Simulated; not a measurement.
Ti₂FHN:
```yaml
crystal:
  lattice:
    - [3.00506, 0.00000, 0.00000]
    - [-1.50253, 2.60246, 0.00000]
    - [0.00000, 0.00000, 35.00000]
  atoms:
    - { symbol: H, position: [0.00000, 0.00000, 0.43684] }
    - { symbol: Ti, position: [0.33333, 0.66667, 0.46519] }
    - { symbol: N, position: [0.66667, 0.33333, 0.49700] }
    - { symbol: Ti, position: [0.00000, 0.00000, 0.52775] }
    - { symbol: F, position: [0.33333, 0.66667, 0.56316] }
```
Free-standing layer in the xy plane with vacuum along z and no interaction between images.

Relaxed with r²SCAN+D4.

All from r²SCAN+D4 in a plane-wave PAW code, unless another level is named. Give the electronic character.

metallic.

Predict the work function.

4.22 from the upper, 3.97 eV from the lower vacuum level.

Space group P3m1 (Janus MXene-type). The layer was typed in or built on a layer type; whether it exists free-standing was not checked. Symmetry was held in the r²SCAN+D4 relaxation; whether a distortion lowers the energy is not shown. The workflow began spin-polarised and lost its moments. The compound may be a true metal, but semilocal functionals without U, or a wrong spin order, can also close a gap.

Potentials: the later of the program's two PAW sets.
